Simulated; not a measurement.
A starting guess for WC:

```
CELL_PARAMETERS angstrom
      2.92148     0.00000     0.00000
      0.00000     2.92148     0.00000
      0.00000     0.00000     2.92148
ATOMIC_POSITIONS crystal
  W  0.00000 0.00000 0.00000
  C  0.50000 0.50000 0.50000
```

Task: What pressure does the unnamed program at the PBEsol level (PAW) find here?

Result: -54.7 GPa.

Task: Cell and atoms are relaxed under the start's symmetry. What changes?

Result: The volume shrinks by 20.6 % and the energy changes by -541 meV/atom; space group Pm-3m. Structure at the end of this first relaxation, on a coarse k-mesh:
```
CELL_PARAMETERS angstrom
      2.70514     0.00000     0.00000
      0.00000     2.70514     0.00000
      0.00000     0.00000     2.70514
ATOMIC_POSITIONS crystal
  W  0.00000 0.00000 0.00000
  C  0.50000 0.50000 0.50000
```

The cell is a constructed one: a structure type filled with these elements; neither database checked (COD, Materials Project) lists it. It is not the phase usual at ambient conditions (space group No. 187). The cell was relaxed with PBEsol under the symmetry of its start; whether a distortion lowers the energy is not shown. The run is not spin-polarised. Spin–orbit coupling is left out wherever it is not named.

Potentials: the later of the program's two PAW sets.
